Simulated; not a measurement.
Data:

```
AlN
1.0
    5.37242     0.00000     0.00000
    0.00000     5.37242     0.00000
    0.00000     0.00000     5.37242
Al N
6 6
Direct
  0.25000   0.00000   0.50000
  0.50000   0.25000   0.00000
  0.50000   0.75000   0.00000
  0.75000   0.00000   0.50000
  0.00000   0.50000   0.75000
  0.00000   0.50000   0.25000
  0.25000   0.50000   0.00000
  0.00000   0.25000   0.50000
  0.00000   0.75000   0.50000
  0.75000   0.50000   0.00000
  0.50000   0.00000   0.75000
  0.50000   0.00000   0.25000
```

**Question.** What is the symmetry of this crystal? Give space group, standard cell and sites.

**Answer.** Cubic, point group m-3m, Pearson symbol cP12; the primitive cell holds 12 atoms. Sites, in one of the equivalent choices of origin:

Space group Pm-3n (No. 223); a = b = c = 5.3724 Å, α = β = γ = 90.00°

| atom | site | symmetry | x | y | z |
|---|---|---|---|---|---|
| Al | 6c | -4m.2 | 0.0000 | 0.5000 | 0.2500 |
| N | 6d | -4m.2 | 0.0000 | 0.2500 | 0.5000 |

Relaxed structure: PBE, not spin-polarised, no dispersion term. This is a model phase: the elements were set into a structure type, and it need not exist. (spglib and pymatgen; tolerance 0.01 Å.)
